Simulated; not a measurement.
Here is the system:

Ga2O3:
```cif
data_Ga4O6
_chemical_formula_sum 'Ga4 O6'
_space_group_name_H-M_alt 'P 1'
_space_group_IT_number 1
_cell_length_a 6.41567
_cell_length_b 6.41567
_cell_length_c 5.87728
_cell_angle_alpha 76.712
_cell_angle_beta 103.288
_cell_angle_gamma 152.192
loop_
_space_group_symop_operation_xyz
  'x, y, z'
loop_
_atom_site_label
_atom_site_type_symbol
_atom_site_fract_x
_atom_site_fract_y
_atom_site_fract_z
_atom_site_occupancy
Ga1 Ga 0.34150 0.65850 0.68581 1
Ga2 Ga 0.65850 0.34150 0.31419 1
Ga3 Ga 0.91010 0.08990 0.20526 1
Ga4 Ga 0.08990 0.91010 0.79474 1
O1 O 0.50399 0.49601 0.74331 1
O2 O 0.49601 0.50399 0.25669 1
O3 O 0.82630 0.17370 0.43565 1
O4 O 0.17370 0.82630 0.56435 1
O5 O 0.16350 0.83650 0.10916 1
O6 O 0.83650 0.16350 0.89084 1
```

This is the PBE-relaxed structure.

**Question.** All from PBE (plane waves, PAW), unless another level is named. Give the band gap.

**Answer.** 2.01 eV (smallest direct gap 2.04 eV).

**Question.** Next, the formation energy from the elements (no fitted shifts)?

**Answer.** -1.81 eV/atom.

**Question.** Give the conduction-band minimum.

**Answer.** at Γ.

Space group C2/m. Symmetry was held in the PBE relaxation. The references are the lowest solids computed at this level, not always the standard phases (solids in place of the gases). Spin–orbit coupling is left out wherever it is not named.

Potentials: the earlier of the program's two PAW sets.
